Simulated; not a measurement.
Here is the system:

FeBiO3:
```yaml
crystal:
  lattice:
    - [3.86521, 0.00000, 0.00000]
    - [0.00000, 3.86521, 0.00000]
    - [0.00000, 0.00000, 3.86521]
  atoms:
    - { symbol: Fe, position: [0.50000, 0.50000, 0.50000], spin: 2.8 }
    - { symbol: O, position: [0.50000, 0.50000, 0.00000], spin: 0.1 }
    - { symbol: O, position: [0.00000, 0.50000, 0.50000], spin: 0.1 }
    - { symbol: O, position: [0.50000, 0.00000, 0.50000], spin: 0.1 }
    - { symbol: Bi, position: [0.00000, 0.00000, 0.00000] }
```

This is the PBE-relaxed structure.

All from PBE in a plane-wave PAW code, unless another level is named. Give the electronic character.

metallic (no gap).

Next, the density of states at the Fermi level?

0.44 states/eV per atom (mean over ±0.08 eV).

What about the formation energy from the elements (no fitted shifts)?

-1.02 eV/atom.

Space group Pm-3m (cubic perovskite). The workflow started from an entry of the Crystallography Open Database (COD); the relaxed space group is not among those it files for this formula. It is not the phase usual at ambient conditions (space group No. 161). Symmetry was held in the PBE relaxation; its stability against distortions is not shown here. Spin order of the final state: ferromagnetic, chosen from 4 collinear starts compared on coarse meshes (ties went to the first, and starts can fall back to one state), not a proven ground state. No Hubbard U is applied. The compound may be a true metal, but semilocal functionals without U, or a wrong spin order, can also close a gap. The references are the lowest solids computed at this level, not always the standard phases (solids in place of the gases). Spin–orbit coupling is left out wherever it is not named.

Potentials: the later of the program's two PAW sets.
